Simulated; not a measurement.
BeSe (wurtzite), relaxed with PBE (plane waves, PAW): a = b = 3.6503 Å, c = 6.0190 Å, α = β = 90.00°, γ = 120.00°.

- gap (eV): 3.31
- ΔH_f (eV/atom): -0.79
- B₀ by P(V) fit (GPa): 74.8
- electron conductivity mass (mₑ): 0.42

Question: The same phase is relaxed and computed with PBEsol in the same code. What are the cell and these values now?

Answer: a = b = 3.6151 Å, c = 5.9640 Å, α = β = 90.00°, γ = 120.00°.

- gap (eV): 3.09
- ΔH_f (eV/atom): -0.80
- B₀ by P(V) fit (GPa): 79.2
- electron conductivity mass (mₑ): 0.39

Typed or built starts, not in the databases checked: BeSe, wurtzite. All cells were relaxed under the symmetry of their starts (and spin orders); stability against distortions was not tested throughout. Scalar-relativistic: spin–orbit coupling is off unless named, which matters more the heavier the elements.

Potentials: the earlier of the program's two PAW sets. The files were generated under PBE; for other functionals the program regenerates the frozen cores, and for LDA and PBEsol the local potential too.

The program is a plane-wave DFT code.

Formation energies count from the lowest solids of the elements computed at the same level, not from gases.
